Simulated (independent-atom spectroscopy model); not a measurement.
Calculated thin-foil intensities (RBEB ionisation, xraylib yields and rates) for an ideal detector. Only a fixed set of main lines is modelled (Kα, Kβ; from Sc Lℓ, Lη, Lα, Lβ1-4,6,15, Lγ1-3; from Gd Mα and Mβ, which are rough), and Siegbahn partners within 80 eV are merged at their weighted mean. Lines under 0.5 % are left out. Conditions: 80 keV beam, spectrum up to 10 keV.

Task: Which composition gives this spectrum?

```
energy (keV)  relative intensity
       0.525               100.0
       0.615                 5.1
       0.628                 1.4
       0.705                47.9
       0.718                13.7
       0.792                 2.7
       4.121                 1.5
       4.649                38.9
       4.993                0.52
       5.042                17.1
       5.062                 2.6
       5.143                 4.0
       5.384                 6.4
       5.633                12.9
       5.792                 2.9
       6.069                 1.5
       6.196                0.84
       6.206                 5.6
       6.317                 1.2
       6.400                54.9
       6.587                 2.1
       7.058                 7.4
       7.183                0.97
```

In this model the signal per atom, relative to the largest, is 0.608 for the peak at 0.525, 1.00 for the peak at 6.400, 0.945 for the peak at 4.649, 0.938 for the peak at 5.633.

A. LaSm₃Fe₄O₁₂
B. La₂Sm₂Fe₂O₁₃
C. La₂Sm₃Fe₅O₂₄
D. La₃SmFe₄O₁₂

Result: D. Assignments: 0.525 O Kα1,2, 0.615 Fe Lℓ, 0.628 Fe Lη, 0.705 Fe Lα1,2, 0.718 Fe Lβ1, 0.792 Fe Lβ3,4, 4.121 La Lℓ, 4.649 La Lα1,2, 4.993 Sm Lℓ, 5.042 La Lβ1, 5.062 La Lβ4, 5.143 La Lβ3, 5.384 La Lβ2,15, 5.633 Sm Lα1,2, 5.792 La Lγ1, 6.069 La Lγ2,3, 6.196 Sm Lβ4, 6.206 Sm Lβ1, 6.317 Sm Lβ3, 6.400 Fe Kα1,2, 6.587 Sm Lβ2,15, 7.058 Fe Kβ1,3, 7.183 Sm Lγ1. Intensity over signal per atom gives O 100.0/0.608 ≈ 160, Fe 54.9/1.00 ≈ 55, La 38.9/0.945 ≈ 41, Sm 12.9/0.938 ≈ 14, in the ratio 12 : 4 : 3 : 1.
